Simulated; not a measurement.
A run. Input:

Input:
```yaml
crystal:
  lattice:
    - [0.0, 2.6905791569, 2.6905791569]
    - [2.6905791569, 0.0, 2.6905791569]
    - [2.6905791569, 2.6905791569, 0.0]
  atoms:
    - { symbol: P, position: [0.0, 0.0, 0.0] }
    - { symbol: P, position: [0.25, 0.25, 0.25] }
kpoints:
  mp_grid: { grid: [27, 27, 27] }
hamiltonian:
  xc: pbesol
  pseudopotentials: { paw: { folder: ./paw }, kind: paw }
scf:
  occupations: { method: fermi_dirac, width: 0.1 }
elastic: { mode: relaxed_ion, stencil: two_point, amplitude: 0.005, f_tol: 0.0005 }
```

Output (shortened):

```
Pseudopotential: P, paw, valence charge 5
Functional definition: PBEsol
Crystal: 2 atoms, lattice volume = 38.955 Å³
Basis set: ecut = 420 eV, 749 PW (Γ), exchange–correlation on 54×54×54 points (8 copies of the dense FFT grid, shifted against one another)
Bands: 9, of which v1, the nominal top of the filled ones, is band 5 counted from 1 (4 counted from 0)
Symmetry: 48 space group operations
Space group: Fd-3m (ITA 227), of the structure as read, at distance tolerance 3.4e-5 Å
k-points: 560 of 19683
SCF 1 converged in 8 iterations: F = -1479.034213 eV  dr2 = 3.18e-14
Crystal: 2 atoms, lattice volume = 38.761 Å³
Symmetry: 16 space group operations
k-points: 1470 of 19683
SCF 2 converged in 7 iterations: F = -1479.034226 eV  dr2 = 3.67e-15
Crystal: 2 atoms, lattice volume = 39.150 Å³
SCF 3 converged in 5 iterations: F = -1479.034200 eV  dr2 = 5.83e-14
Crystal: 2 atoms, lattice volume = 38.955 Å³
Symmetry: 8 space group operations
k-points: 2744 of 19683
SCF 4 converged in 8 iterations: F = -1479.034380 eV  dr2 = 1.90e-14
relax step   1: F+E_penalty+E_count = -1479.03438002 eV  Δ(F+E_penalty+E_count) = +0.000e0 eV  max|allowed force component| = 1.280e-2 eV/Å  Δτ_max = 0.0000 Å  (8 SCF iters, accepted)
Crystal: 2 atoms, lattice volume = 38.955 Å³
SCF 5 converged in 9 iterations: F = -1479.034388 eV  dr2 = 4.01e-19
relax step   2: F+E_penalty+E_count = -1479.03438805 eV  Δ(F+E_penalty+E_count) = -8.033e-6 eV  max|allowed force component| = 1.086e-2 eV/Å  Δτ_max = 0.0003 Å  (9 SCF iters, accepted)
Crystal: 2 atoms, lattice volume = 38.955 Å³
SCF 6 converged in 6 iterations: F = -1479.034409 eV  dr2 = 6.11e-14
relax step   3: F+E_penalty+E_count = -1479.03440866 eV  Δ(F+E_penalty+E_count) = -2.061e-5 eV  max|allowed force component| = 9.877e-6 eV/Å  Δτ_max = 0.0019 Å  (6 SCF iters, accepted)
Crystal: 2 atoms, lattice volume = 38.955 Å³
SCF 7 converged in 8 iterations: F = -1479.034409 eV  dr2 = 6.00e-19
Crystal: 2 atoms, lattice volume = 38.955 Å³
SCF 8 converged in 8 iterations: F = -1479.034380 eV  dr2 = 1.83e-14
relax step   1: F+E_penalty+E_count = -1479.03438002 eV  Δ(F+E_penalty+E_count) = +0.000e0 eV  max|allowed force component| = 1.280e-2 eV/Å  Δτ_max = 0.0000 Å  (8 SCF iters, accepted)
Crystal: 2 atoms, lattice volume = 38.955 Å³
SCF 9 converged in 6 iterations: F = -1479.034409 eV  dr2 = 1.90e-14
relax step   2: F+E_penalty+E_count = -1479.03440866 eV  Δ(F+E_penalty+E_count) = -2.864e-5 eV  max|allowed force component| = 1.775e-6 eV/Å  Δτ_max = 0.0022 Å  (6 SCF iters, accepted)
Crystal: 2 atoms, lattice volume = 38.955 Å³
SCF 10 converged in 8 iterations: F = -1479.034409 eV  dr2 = 2.41e-17
SCF converged after 8 iterations
Free energy (F): -1479.034213 eV
Harris-Foulkes:  -1479.034213 eV  (|F-HF|=4.55e-13)
Internal energy: -1478.997778 eV  (E = F + TS)
E sigma→0 (E₀):  -1479.015996 eV
Entropy (-TS):   -0.036435 eV (-18.218 meV/atom)
Fermi energy:    7.498171 eV
--- Per-component energies (eV) ---
  E_band       = 6.478792
  E_kinetic    = 135.146996
  E_local      = -121.774257  (includes V_loc(G=0)·N_el)
  E_nonlocal   = 65.556337
  E_hartree    = 31.757378
  E_xc         = -143.175493
  E_vxc        = -120.674048  (∫ρ·V_xc dr)
  E_paw        = -1086.232506  (= ΣΔE_a)
  E_vpaw       = -15.290993  (= ΣTr[D̂ρ^β])
  E_aug_tail   = -0.000001  (compensation charges beyond the density's cutoff)
  E_ewald      = -360.368426
  E_core_change = 0.092192  (= ΣΔE_core)
  E_smearing   = -0.036435  (= −TS)
  E_closure    = 0.000000  (closes the sum)
  Σ components = -1479.034213   (vs F -1479.034213, Δ=0.00e0)
--- Forces (eV/Å), atoms counted from 1 ---
  atom   1  P      0.00000000     0.00000000     0.00000000
  atom   2  P      0.00000000     0.00000000     0.00000000
  max |Σ_I F_I| component: 2.96e-16 eV/Å
--- Stress (GPa, compression-positive) ---
       -0.009910       0.000000       0.000000
        0.000000      -0.009910       0.000000
        0.000000       0.000000      -0.009910
  P = ⅓ Tr σ = -0.0099 GPa (-0.099 kbar)
--- Band table (eV; the first three rows and the last of 560) ---
  k-point 0: bands = ["-7.9736", "4.2982", "4.2982", "4.2982", "4.5087", "7.4828", "7.4828", "7.4828", "13.3979"]
  k-point 1: bands = ["-7.9570", "3.7578", "4.2743", "4.2743", "4.9822", "7.5191", "7.5191", "7.5259", "13.4682"]
  k-point 2: bands = ["-7.9075", "3.0942", "4.2070", "4.2070", "5.4237", "7.6218", "7.6218", "7.6812", "13.6701"]
  k-point 559: bands = ["-4.2841", "-3.9672", "1.0850", "1.3034", "8.8766", "9.3169", "9.9205", "9.9869", "14.7645"]
--- Elastic constants: 2 strain directions × 2 members + reference (group order 48) ---
  dense FFT box of the reference and of every strained cell: 27×27×27
  strains applied: 11, 23; error gains: componentwise 1.00 (the most a stress slope's error grows in a printed constant), spectral 1.73 (1 for all six strains …
  C = ∂σ_k/∂η_j (tension-positive GPa; Voigt order 11 22 33 23 13 12):
         0.177     72.521     72.521      0.000      0.000      0.000
        72.521      0.177     72.521      0.000      0.000      0.000
        72.521     72.521      0.177      0.000      0.000      0.000
         0.000      0.000      0.000    -64.152      0.000      0.000
         0.000      0.000      0.000      0.000    -64.152      0.000
         0.000      0.000      0.000      0.000      0.000    -64.152
  reference stress σ⁰ (GPa):      0.010      0.010      0.010      0.000      0.000      0.000
  moduli (Voigt/Reuss/Hill, GPa): K = 48.41/48.41/48.41   G = -52.96/-48.99/-50.98   E = -235.65   ν = 1.311
  mechanically stable: NO (min eigenvalue of sym C = -72.34 GPa)
  strain η (Voigt 11):  stress-route row diagonal C_11 = 0.18 GPa, energy-path curvature d²(F+E_count+ΔE)/dδ²/Ω₀ = 0.15 GPa
         δ    σ_11 (GPa)             F (eV)   n_scf  n_hpsi   n_pw
    -5.000e-3       0.0124       -1479.0342265       7  286137    773   relax 0 steps, max|allowed force component| 7.77e-16 eV/Å
     5.000e-3       0.0142       -1479.0341998       5  278537    781   relax 0 steps, max|allowed force component| 4.44e-16 eV/Å
  strain η (Voigt 23):  stress-route row diagonal C_44 = -64.15 GPa, energy-path curvature d²(F+E_count+ΔE)/dδ²/Ω₀ = -64.17 GPa
         δ    σ_23 (GPa)             F (eV)   n_scf  n_hpsi   n_pw
    -5.000e-3       0.3208       -1479.0344087       8  517690    775   relax 3 steps, max|allowed force component| 9.88e-6 eV/Å
     5.000e-3      -0.3208       -1479.0344087       8  519684    775   relax 2 steps, max|allowed force component| 1.78e-6 eV/Å
```

Cost: about 7 core-minutes (a rough figure) on shared cores.

The start of the workflow was typed in or built on a structure type; neither database checked (COD, Materials Project) lists it. It is not the phase usual at ambient conditions (space group No. 64). Symmetry was held in the PBEsol relaxation. At this level the phase is mechanically unstable. As this level gives no gap, shear constants depend on the k-mesh and smearing (Fermi–Dirac, 0.1 eV here).

Potentials: the earlier of the program's two PAW sets. The files were generated under PBE; for other functionals the program regenerates the frozen cores, and for LDA and PBEsol the local potential too.

The program is a plane-wave DFT code.
